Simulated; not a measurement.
Be2C (fluorite or antifluorite type, Fm-3m) at seven volumes, the unnamed program at the HSE06 level (PAW), scaled uniformly. One row is withheld.

| V (Å³/atom) | P (GPa) | gap on the k-mesh (eV) |
|---|---|---|
| 6.052 | 23.65 | 1.98 |
| 6.251 | 14.67 | 1.96 |
| 6.451 | 6.85 | 1.94 |
| 6.650 | 0.00 | 1.92 |
| 6.850 | ? | ? |
| 7.049 | -11.22 | 1.88 |
| 7.249 | -15.82 | 1.86 |

### Question
Fit the shown pressures and predict the withheld one.

### Answer
P = (3/2)B₀(x^(7/2) − x^(5/2))[1 + (3/4)(B′ − 4)(x − 1)] with x = (V₀/V)^(2/3). Least squares on the six rows gives V₀ = 6.650 Å³/atom, B₀ = 213 GPa, B′ = 3.47. At V = 6.850, x = 0.9804 and P = -5.99 GPa. The run itself gave -5.98 GPa.

### Question
Do the same for the gap.

### Answer
A parabola in y = ln(V/V₀) gives E_g = 1.92 + (-0.7)y + (0)y² eV; at y = 0.0296 that is 1.90 eV. The run gave 1.90 eV.

The cell was relaxed with HSE06 under the symmetry of its start.

Potentials: the earlier of the program's two PAW sets. The files were generated under PBE; for other functionals the program regenerates the frozen cores, and for LDA and PBEsol the local potential too.
